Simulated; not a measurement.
ZnSe:
```
ZnSe
1.0
    0.00000     2.60674     2.60674
    2.60674     0.00000     2.60674
    2.60674     2.60674     0.00000
Zn Se
1 1
Cartesian
  0.00000   0.00000   0.00000
  2.60674   2.60674   2.60674
```

Relaxed with LDA.

Task: Decompose the optical modes at the zone centre into irreducible representations, and say which are infrared and Raman allowed.

Result: Point group m-3m: Γ_opt = T1u. Infrared: T1u. Raman: none.

Task: Assign frequencies (DFPT, LDA in a plane-wave PAW code).

Result: T1u 93 cm⁻¹.

Space group Fm-3m (rock salt). This is a known high-pressure phase of the composition, computed here at zero pressure and temperature. The cell was relaxed with LDA under the symmetry of its start; of distortions, only those at the zone centre were tested. As this level gives no gap, phonon frequencies hold no LO–TO term and depend on the k-mesh and smearing (Fermi–Dirac, 0.1 eV here).

Potentials: the later of the program's two PAW sets.
